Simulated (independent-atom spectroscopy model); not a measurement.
**Rb₃Bi₂: electron backscattering and penetration**

Material: Rb₃Bi₂, density 4.727 g/cm³ (from a DFT-relaxed cell). Monte Carlo simulation with 6000 electron tracks, free-atom Dirac elastic cross sections and the Joy-Luo stopping power; no straggling, secondaries or channelling.

Beam tilt 0° from the normal.

| beam (keV) | backscatter coefficient | mean exit energy / beam energy | depth holding 99 % of tracks (nm) | median deposition depth (nm) | radius holding 90 % of exits (nm) |
| --- | --- | --- | --- | --- | --- |
| 3 | 0.40 | 0.74 | 130 | 37 | 58 |
| 25 | 0.45 | 0.76 | 3000 | 860 | 1500 |
| 30 | 0.45 | 0.76 | 4000 | 1200 | 2100 |

Run: 1.2 s of CPU time on 1 thread of Intel(R) Xeon(R) Processor @ 2.60GHz (shared host), peak memory 0.87 GiB.
